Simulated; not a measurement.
**Question.** LaC2 (MoSi2 or CaC2 type, space group No. 139) is relaxed with PBE in a plane-wave PAW code. What lattice parameters of the conventional cell result?

**Answer.** a = 3.951 Å, c = 6.576 Å.

**Question.** Give the free coordinates with the occupied sites.

**Answer.** In one choice of origin and axes:

```json
[
 {"atom": "La", "site": "2a", "symmetry": "4/mmm", "x": "0.0000", "y": "0.0000", "z": "0.0000"},
 {"atom": "C", "site": "4e", "symmetry": "4mm", "x": "0.0000", "y": "0.0000", "z": "0.4016"}
]
```

**Question.** Is it a metal or does it have a gap at this level?

**Answer.** No gap at this level.

Space group I4/mmm (MoSi2 or CaC2 type). The workflow started from an entry of the Crystallography Open Database (COD). Its standing as an ambient phase is unchecked. The cell was relaxed with PBE under the symmetry of its start; whether a distortion lowers the energy is not shown. Spin–orbit coupling is left out wherever it is not named.

Potentials: the later of the program's two PAW sets.
